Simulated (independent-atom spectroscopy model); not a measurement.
# Data sheet for CePb₃ from an independent-atom model

Density 10.992 g/cm³ (from a cell in the Crystallography Open Database); formula mass 762 g/mol; mass fractions Ce 18.4 %, Pb 81.6 %.

**Electron-excited X-ray lines.** Line intensities are computed for a thin foil, without absorption or detector efficiency. Only a fixed set of main lines is modelled (Kα, Kβ; from Sc Lℓ, Lη, Lα, Lβ1-4,6,15, Lγ1-3; from Gd Mα and Mβ, which are rough), and Siegbahn partners within 80 eV are merged at their weighted mean. Lines under 0.5 % are left out.

Conditions: 60 keV beam, spectrum up to 10 keV.

```
energy (keV)  assignment  relative intensity
       2.347    Pb Mα1,2               100.0
       2.444       Pb Mβ                51.5
       4.289       Ce Lℓ                0.68
       4.838    Ce Lα1,2                17.3
       5.263      Ce Lβ1                 7.5
       5.276      Ce Lβ4                 1.1
       5.363      Ce Lβ3                 1.7
       5.613   Ce Lβ2,15                 2.8
       6.054      Ce Lγ1                 1.2
       6.335    Ce Lγ2,3                0.67
       9.184       Pb Lℓ                 2.3
```

**Photon attenuation.** Computed as the mass-weighted sum of elemental attenuation coefficients from the Elam tables.

| hν (keV) | μ/ρ (cm²/g) | half-value layer (mm) | photo (%) | coherent (%) | incoherent (%) |
| --- | --- | --- | --- | --- | --- |
| 8.048 | 251.4 | 0.00251 | 97.8 | 2.2 | 0.0 |
| 20 | 76.58 | 0.00823 | 97.1 | 2.8 | 0.1 |
| 23.5 | 50.37 | 0.0125 | 96.3 | 3.5 | 0.2 |
| 40.7 | 15.97 | 0.0395 | 94.2 | 5.2 | 0.6 |
| 59.54 | 5.951 | 0.106 | 90.6 | 7.7 | 1.7 |
| 100 | 4.978 | 0.127 | 94.0 | 3.9 | 2.0 |
| 200 | 0.8969 | 0.703 | 83.5 | 6.4 | 10.1 |
| 300 | 0.3665 | 1.72 | 70.3 | 7.5 | 22.2 |
| 367 | 0.2491 | 2.53 | 61.9 | 7.6 | 30.5 |
| 661.7 | 0.1047 | 6.02 | 36.2 | 5.8 | 58.0 |

**X-ray fluorescence.** Simulated primary fluorescence of a thick homogeneous sample (Sherman equation, xraylib cascade cross sections); no secondary enhancement or detector response. Only a fixed set of main lines is modelled (Kα, Kβ; from Sc Lℓ, Lη, Lα, Lβ1-4,6,15, Lγ1-3; from Gd Mα and Mβ, which are rough), and Siegbahn partners within 80 eV are merged at their weighted mean. Lines under 1 keV or 0.3 % are left out.

Conditions: 20.216 keV photons, incidence 45°, take-off 45° from the surface.

```csv
energy (keV),assignment,relative intensity,depth (μm)
2.347,"Pb Mα1,2",2.9,0.56
2.444,Pb Mβ,1.8,0.61
4.838,"Ce Lα1,2",0.71,0.83
5.263,Ce Lβ1,0.51,1.0
9.184,Pb Lℓ,4.6,2.5
10.450,Pb Lα2,11.2,3.2
10.551,Pb Lα1,100.0,3.2
11.349,Pb Lη,1.9,3.6
12.142,Pb Lβ6,1.8,4.0
12.307,Pb Lβ4,7.4,4.0
12.614,Pb Lβ1,82.6,4.2
12.620,"Pb Lβ2,15",27.8,4.2
12.794,Pb Lβ3,8.5,4.2
14.765,Pb Lγ1,14.2,3.5
15.097,Pb Lγ2,1.7,3.6
15.216,Pb Lγ3,1.7,3.1
```

The depth is the 1/e sampling depth of each line in this geometry.
